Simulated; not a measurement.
## PbSe (rock salt), tetragonal (Bain) path

PbSe (rock salt)

Space group Fm-3m (No. 225); a = 6.1016 Å, b = 6.1016 Å, c = 6.1016 Å, α = 90.00°, β = 90.00°, γ = 90.00°

| atom | site | symmetry | x | y | z |
|---|---|---|---|---|---|
| Se | 4a | m-3m | 0.0000 | 0.0000 | 0.0000 |
| Pb | 4b | m-3m | 0.5000 | 0.5000 | 0.5000 |
(The calculation used a cell of 2 atoms; values per cell refer to that cell.)

Tetragonal (Bain) path: ratio = (stretch along [001]) / (stretch normal to [001]), with the cubic cell at 1. The volume and, as far as symmetry lets them, the atoms relax at each ratio.

The numbers are results of PBEsol (plane waves to 420 eV, PAW, scalar-relativistic), not measurements. Energies are extrapolated to zero smearing. Compression counts positive. Meshes differ from point to point; differences under 0.01 eV/atom mean nothing. k meshes: 10×10×10, 11×11×11, 9×9×9. σ∥ − σ⊥ is the stress along the axis minus that across it. PbSe was relaxed with its symmetry unable to fall. Spin-orbit coupling is left out, though Pb is heavy. The zero of ΔE is the cubic cell at ratio 1.

```csv
ratio,ΔE (eV/atom),V (Å³/atom),σ∥ − σ⊥ (GPa)
0.660,0.87,43.94,11.0
0.694,0.76,39.89,14.4
0.707,0.72,38.62,15.5
0.729,0.64,36.82,17.3
0.763,0.52,34.65,19.8
0.797,0.39,32.94,21.0
0.831,0.27,31.46,20.6
0.866,0.17,30.23,18.0
0.900,0.09,29.36,13.9
0.934,0.04,28.81,9.2
0.969,0.01,28.49,4.2
1.000,0.00,28.39,0.0
1.003,0.00,28.41,-0.4
1.037,0.01,28.51,-4.2
1.071,0.03,28.78,-7.2
1.106,0.06,29.16,-9.2
1.140,0.10,29.66,-10.4
```

Derived quantities:

```
Property                                               Value
-----------------------------------------  -----------------
Starting structure (ratio 1) on this path  an energy minimum
```

(Under strain, the slope of the energy per volume gives the stress and its curvature an elastic modulus.)
